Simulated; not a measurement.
The elements of this relaxed trial crystal are hidden behind letters.

```
lattice vectors (Å)
   5.0316    0.0000    0.0000
  -2.5158    4.3575    0.0000
   0.0000    0.0000    6.1628
fractional positions
X 0.0000 0.0000 0.0000
Z 0.3333 0.6667 0.5000
Z 0.6667 0.3333 0.5000
Z 0.0000 0.0000 0.5000
```

Method: DFT PBE, scalar-relativistic, plane waves, PAW. Cutoff 420 eV, Γ-centred 12×12×8 mesh (4-atom cell), Gaussian smearing of 0.10 eV, no spin polarisation.

| Item | Value |
| --- | --- |
| Space group | P6/mmm (No. 191) |
| Conventional cell | a = 5.032 Å, c = 6.163 Å |
| Volume per atom | 33.78 Å³ |
| Density | 3.39 g/cm³ |
| Formation energy | −0.15 eV/atom |
| Gap on the 12×12×8 mesh of the 4-atom cell | 0 eV (a metal) |

Energies are uncorrected and count from the elements' standard states at the same level.

Question: X is an s-block element of period 4 and Z is a p-block element of period 4. Which elements are they?

Answer: X = K, Z = Se, so the formula is KSe3. Density times volume gives a mean mass of 3.39 × 33.78/1.6605 = 69.0 u per atom, and this set has 69.0 u. Around K lie 2 Se at 3.08 Å; around Se on a site of symmetry -6m2 lie 6 Se at 2.90 Å; Se on a site of symmetry 6/mmm is surrounded by 6 Se at 2.90 Å and 2 K at 3.08 Å. 

An odd number of electrons in the primitive cell allows no gap without spin; a larger cell or a magnetic state could open one. The cell is a metal run without spin; a magnetic state may lie lower. A structure relaxed within its symmetry needn't be a true minimum.

Wall time of the runs with 4 atoms in the input, where recorded: PBE single point, 5 s; PBE cell relaxation (3 runs), 11 to 89 s each. They ran on one thread of Arm Neoverse V2. Launch command: `dft run input.yaml --threads 1 --pin off --max-ram 2048MiB --backend cpu --events-out ev --progress --plain --runs-dir out`. This isn't a like-for-like benchmark. The hosts were shared, and the program was a development build.
